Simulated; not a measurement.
Given:

AlPt$_{3}$N:
```xyz
5
Lattice="4.1341 0.0000 0.0000 0.0000 4.1341 0.0000 0.0000 0.0000 4.1341" Properties=species:S:1:pos:R:3 pbc="T T T"
Al     0.0000     0.0000     0.0000
Pt     0.0000     2.0670     2.0670
Pt     2.0670     0.0000     2.0670
Pt     2.0670     2.0670     0.0000
N      2.0670     2.0670     2.0670
```

This is the PBEsol-relaxed structure.

Question: All from the unnamed program at the PBEsol level (PAW), unless another level is named. Predict the electronic character.

Answer: metallic (no gap).

Question: Predict the density of states at the Fermi level.

Answer: 0.45 states/eV per atom (mean over ±0.08 eV).

Question: And the formation energy from the elements (no fitted shifts)?

Answer: 0.31 eV/atom.

Question: And the gap with spin–orbit coupling?

Answer: none (metallic).

Space group Pm-3m (anti-perovskite). The start of the workflow was typed in or built on a structure type; neither database checked (COD, Materials Project) lists it. Whether it is the stable phase at ambient conditions was not checked. Symmetry was held in the PBEsol relaxation. At this level the phase is dynamically unstable (imaginary phonons). No spin polarisation was allowed. The volume moved by 18 % from the start of the relaxation. Its formation energy is positive at this level, so the cell may be metastable or incomplete. The references are the lowest solids computed at this level, not always the standard phases (solids in place of the gases). Scalar-relativistic: spin–orbit coupling is off unless named, which matters more the heavier the elements.

Potentials: the earlier of the program's two PAW sets. The files were generated under PBE; for other functionals the program regenerates the frozen cores, and for LDA and PBEsol the local potential too.
